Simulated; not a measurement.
A starting guess for SnO:

```
CELL_PARAMETERS angstrom
      3.33286     0.00000     0.00000
      0.00000     3.33286     0.00000
      0.00000     0.00000     5.86852
ATOMIC_POSITIONS crystal
  Sn 0.00000 0.50000 0.00000
  Sn 0.50000 0.00000 0.50000
  O  0.00000 0.00000 0.25000
  O  0.00000 0.00000 0.75000
```

Task: What pressure does the unnamed program at the PBE level (PAW) find here?

Result: 5.9 GPa.

Task: Cell and atoms are relaxed under the start's symmetry. What changes?

Result: The volume grows by 3.6 % and the energy changes by -45 meV/atom; space group P4_2/mmc. Structure at the end of this first relaxation, on a coarse k-mesh:
```
CELL_PARAMETERS angstrom
      3.26393     0.00000     0.00000
      0.00000     3.26393     0.00000
      0.00000     0.00000     6.34155
ATOMIC_POSITIONS crystal
  Sn 0.00000 0.50000 0.00000
  Sn 0.50000 0.00000 0.50000
  O  0.00000 0.00000 0.25000
  O  0.00000 0.00000 0.75000
```

The cell is a constructed one: a structure type filled with these elements; neither database checked (COD, Materials Project) lists it. It is not the phase usual at ambient conditions (space group No. 129). The cell was relaxed with PBE under the symmetry of its start; whether a distortion lowers the energy is not shown. Scalar-relativistic: spin–orbit coupling is off unless named, which matters more the heavier the elements.

Potentials: the later of the program's two PAW sets.
